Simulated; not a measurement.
SiB6 and its competing phases

Theory: DFT PBE, scalar-relativistic, plane waves, PAW. All cells share a 420 eV cutoff and Γ-centred k meshes spaced about 0.3 Å⁻¹ or finer (0.25 for metals, 2π included). No spin polarisation.

The zero of energy is the elements' standard structures at the same level; no fitted shifts are applied.

All energies are static (0 K, no zero-point motion).

The competitors are the elements and 2 reference phases of this chemical system (from databases or known types: SiB3, SiB6), relaxed at the same level; other known phases may be missing.

The candidate was reached from: a relaxed cell, shaken at random and relaxed again.

```cif
data_structure
_symmetry_space_group_name_H-M 'P 1'
_symmetry_Int_Tables_number 1
_cell_length_a 4.1990
_cell_length_b 4.1990
_cell_length_c 4.1990
_cell_angle_alpha 88.265
_cell_angle_beta 88.265
_cell_angle_gamma 88.265
_cell_volume 73.93
loop_
_atom_site_label
_atom_site_type_symbol
_atom_site_fract_x
_atom_site_fract_y
_atom_site_fract_z
_atom_site_occupancy
Si1 Si 0.12990 0.12990 0.12990 1
B1 B 0.48817 0.48817 0.17839 1
B2 B 0.47059 0.47059 0.77452 1
B3 B 0.77452 0.47059 0.47059 1
B4 B 0.17839 0.48817 0.48817 1
B5 B 0.48817 0.17839 0.48817 1
B6 B 0.47059 0.77452 0.47059 1
```

Question: Into what would it decompose?

Answer: Its formation energy is 0.304 eV/atom. The lowest competing mixture at this composition is this:

| phase | space group | source | share of atoms | ΔE_f (eV/atom) |
| --- | --- | --- | --- | --- |
| B | - | element | 0.4286 | 0.000 |
| SiB3 | Imma (No. 74) | Materials Project | 0.5714 | -0.040 |

The mixture lies at -0.023 eV/atom, and the candidate lies 0.33 eV/atom above it. The candidate matches no cell in the subsets of the Crystallography Open Database and the Materials Project at hand. A phase this far over the hull is unlikely to be made. The part of the Crystallography Open Database at hand lists this formula in another space group (No. 221). It holds B–B bonds in all directions (shortest 1.70 Å).
